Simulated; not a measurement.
Problem. ScPt3 (Cu3Au type, Pm-3m) is relaxed with plane-wave PAW PBE. What lattice parameters of the conventional cell result?

Solution. a = 4.005 Å.

The first step of the workflow began from a Materials Project structure, measured or hypothetical; the Crystallography Open Database files this formula in space group No. 221, but the cells were not matched. Its standing as an ambient phase is unchecked. Symmetry was held in the PBE relaxation; whether a distortion lowers the energy is not shown. No spin polarisation was allowed. Scalar-relativistic: spin–orbit coupling is off unless named, which matters more the heavier the elements.

Potentials: the later of the program's two PAW sets.
